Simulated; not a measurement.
All numbers below come from DFT PBE, scalar-relativistic, plane waves, PAW. All cells share a 420 eV cutoff and Γ-centred k meshes spaced about 0.3 Å⁻¹ or finer (0.25 for metals, 2π included). Collinear spin where magnetic atoms keep a moment.

A search for TaBiO relaxed 36 candidates briefly (structure types from databases with the species swapped, cells proposed by chemical analogy and random cells on Wyckoff sites, of up to 12 atoms) and refined the best few, then tested the leader with phonons.

The zero of energy is the elements' standard structures at the same level (O₂ as a molecule); no fitted shifts are applied.

**Question.** What is the best cell found for TaBiO?

**Answer.** Space group P4/nmm (No. 129), tetragonal, a = 3.512 Å, c = 9.813 Å. Around Ta lie 4 O at 2.13 Å, 4 Bi at 3.13 Å and 8 Ta at 3.46–3.51 Å; Bi is surrounded by 4 Ta at 3.13 Å, 4 Bi at 3.51 Å and 4 O at 3.57 Å; O has 4 Ta at 2.13 Å, 4 O at 2.48 Å, 4 O at 3.51 Å and 4 Bi at 3.57 Å. It came from a cell proposed by chemical analogy (P4/nmm). The next of the refined candidates lies 56 meV/atom higher. Its energy over the elements is −0.94 eV/atom, and it has no gap on the mesh, with ferromagnetic moments up to 0.2 μB. Its phonons show no mode under −5 cm⁻¹ on the q points computed, but dip to 15i cm⁻¹ between them, so its stability is open.

```cif
data_structure
_symmetry_space_group_name_H-M 'P4/nmm:1'
_symmetry_Int_Tables_number 129
_cell_length_a 3.5125
_cell_length_b 3.5125
_cell_length_c 9.8125
_cell_angle_alpha 90.000
_cell_angle_beta 90.000
_cell_angle_gamma 90.000
_cell_volume 121.06
loop_
_atom_site_label
_atom_site_type_symbol
_atom_site_symmetry_multiplicity
_atom_site_Wyckoff_symbol
_atom_site_fract_x
_atom_site_fract_y
_atom_site_fract_z
_atom_site_occupancy
Ta1 Ta 2 c 0.00000 0.50000 0.87696 1
Bi1 Bi 2 c 0.50000 0.00000 0.68287 1
O1 O 2 a 0.50000 0.50000 0.00000 1
```

It is the lowest that this search found, not a proven ground state; larger cells weren't tried, and a mixture of other phases may lie lower. Weakly bound directions are ill-defined at this level, which has no dispersion term. These runs have no spin–orbit coupling, which can matter for Bi and Ta. The magnetic state reached may not be the lowest. The runs of the search kept here took about 200 CPU minutes on Arm Neoverse V2, a shared host. Some candidate types were left out of the draw beforehand, so a known form may be missing.
